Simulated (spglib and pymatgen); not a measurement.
## CsPbF$_{3}$ in Pm-3m

Space group Pm-3m (No. 221); a = b = c = 4.831 Å, α = β = γ = 90.00°

```tsv
atom	site	symmetry	x	y	z
Cs	1b	m-3m	0.5000	0.5000	0.5000
Pb	1a	m-3m	0.0000	0.0000	0.0000
F	3d	4/mm.m	0.0000	0.0000	0.5000
```

The cell is strained by +2 % along [111]; perpendicular directions and fractional coordinates are kept.

**Question.** Give the symmetry of the changed crystal and its independent sites.

**Answer.** Trigonal, point group -3m (order 12, from 48), Pearson symbol hR5. Geometry alone; nothing is said of energy. Sites in one of the equivalent settings:

Space group R-3m, hexagonal axes (No. 166); a = b = 6.8326 Å, c = 8.5356 Å, α = β = 90.00°, γ = 120.00°

```json
[
 {"atom": "Cs", "site": "3b", "symmetry": "-3m", "x": "0.0000", "y": "0.0000", "z": "0.5000"},
 {"atom": "Pb", "site": "3a", "symmetry": "-3m", "x": "0.0000", "y": "0.0000", "z": "0.0000"},
 {"atom": "F", "site": "9d", "symmetry": ".2/m", "x": "0.5000", "y": "0.5000", "z": "0.5000"}
]
```

Coordinates from mp-5811 of the Materials Project (computed, not measured). Analysis: spglib and pymatgen, 0.01 Å.
